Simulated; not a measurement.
Computed properties of BeTe

BeTe:
```cif
data_Be4Te4
_chemical_formula_sum 'Be4 Te4'
_space_group_name_H-M_alt 'Fm-3m'
_space_group_IT_number 225
_space_group_name_Hall '-F 4 2 3'
_cell_length_a 5.30165
_cell_length_b 5.30165
_cell_length_c 5.30165
_cell_angle_alpha 90.000
_cell_angle_beta 90.000
_cell_angle_gamma 90.000
loop_
_atom_site_label
_atom_site_type_symbol
_atom_site_symmetry_multiplicity
_atom_site_Wyckoff_symbol
_atom_site_fract_x
_atom_site_fract_y
_atom_site_fract_z
_atom_site_occupancy
Be1 Be 4 a 0.00000 0.00000 0.00000 1
Te1 Te 4 b 0.50000 0.50000 0.50000 1
```
(The calculation used a cell of 2 atoms; values per cell refer to that cell.)

Space group Fm-3m (No. 225), rock salt; conventional cell a = b = c = 5.3017 Å, α = β = γ = 90.00°.

Method: PBEsol (plane waves, PAW). The cell and atoms are relaxed at this level. Other levels are named where they apply.

### Cell and energy

```json
{
 "volume_per_atom": "18.63 Å³",
 "density": "6.09 g/cm³",
 "Formation energy from the elements (no fitted shifts)": "0.096 eV/atom"
}
```

### Electronic structure

```json
{
 "electronic_character": "metallic (no gap)",
 "Density of states at the Fermi level": "0.30 states/eV per atom (mean over ±0.08 eV)",
 "Gap with spin–orbit coupling": "none (metallic)"
}
```

### Mechanics

```json
{
 "Bulk modulus (Birch–Murnaghan fit)": "72.5 GPa",
 "Pressure derivative B′": "4.1",
 "Elastic constants (relaxed ions, GPa)": "C11 = 126, C12 = 45.9, C44 = 43.5",
 "mechanical_stability": "stable (all eigenvalues of C positive)",
 "hill_bulk_and_shear_moduli": "72.7 and 42.2 GPa",
 "Young's modulus": "106 GPa",
 "Poisson's ratio": "0.26",
 "debye_temperature_from_the_elastic_constants": "328 K"
}
```

### Phonons

```json
{
 "zone_centre_stability": "unstable, softest mode 85i cm⁻¹"
}
```

The start of the workflow was typed in or built on a structure type; neither database checked (COD, Materials Project) lists it. COD files the formula under space group No. 216, so this cell is another polymorph or a model. Whether it is the stable phase at ambient conditions was not checked. The cell was relaxed with PBEsol under the symmetry of its start. As this level gives no gap, shear constants depend on the k-mesh and smearing (Fermi–Dirac, 0.1 eV here). As this level gives no gap, phonon frequencies hold no LO–TO term and depend on the k-mesh and smearing (Fermi–Dirac, 0.1 eV here). The references are the lowest solids computed at this level, not always the standard phases. Spin–orbit coupling is left out wherever it is not named.

Potentials: the earlier of the program's two PAW sets. The files were generated under PBE; for other functionals the program regenerates the frozen cores, and for LDA and PBEsol the local potential too.
